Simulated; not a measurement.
# CdHOF, a known structure type with other elements, at an estimated volume

```yaml
crystal:
  lattice:
    - [1.67204, 2.90564, 0.06987]
    - [-1.64345, 2.88914, 0.06007]
    - [0.02752, 0.21051, 9.48076]
  atoms:
    - { symbol: Cd, position: [0.35981, 0.31723, 0.99577] }
    - { symbol: Cd, position: [0.62954, 0.68313, 0.50075] }
    - { symbol: F, position: [0.33694, 0.34015, 0.33750] }
    - { symbol: F, position: [0.63516, 0.69601, 0.83876] }
    - { symbol: O, position: [0.02730, 0.98509, 0.09613] }
    - { symbol: O, position: [0.01450, 0.03377, 0.60378] }
    - { symbol: H, position: [0.99103, 0.05742, 0.99552] }
    - { symbol: H, position: [0.01291, 0.98400, 0.50630] }
```

Single point with PBE, no spin polarisation. Cutoff 420 eV, PAW datasets, 6×6×2 (shifted by 0, 0.5, 0.5 steps) k mesh, fermi-dirac filling (width 0.1 eV).

(1) What is the character of the valence top and the conduction bottom?

(2) Metal or insulator? Give the gap.

(3) Where is the largest force?

(4) Is the cell too large or too small?

Origin: a known structure type with other elements, at an estimated volume, so it need not be a known compound. Caveats: an odd or shifted mesh can miss the band edges, so this level's true gap may be smaller; atoms or cell far from equilibrium.

Results:

(1) Within 0.7 eV of the edges, the states project mainly on O p (52 %), F p (34 %) and Cd d (13 %) below the gap and on Cd s (51 %), O p (15 %) and F p (14 %) above it.

(2) The gap on the k mesh is 2.47 eV; the mesh may miss the band edges, so the true gap of this level can be smaller.

(3) The largest is on Cd2: 3.38 eV/Å, components (1.92, 2.00, -1.94). It makes 143° with the line to a nearest neighbour, H8 at 1.78 Å, pointing away from it.

(4) The pressure is 20.9 GPa (compression positive), so with the atoms held at these fractions the cell would first expand; the forces are large, so a full relaxation may end otherwise. The principal stresses 0.2, 24.9, 37.7 GPa differ, so its shape would change too.

Timing: the run behind this (8 atoms in its input) took 2.6 min of wall time on one thread (processor not recorded). The program was a development build.
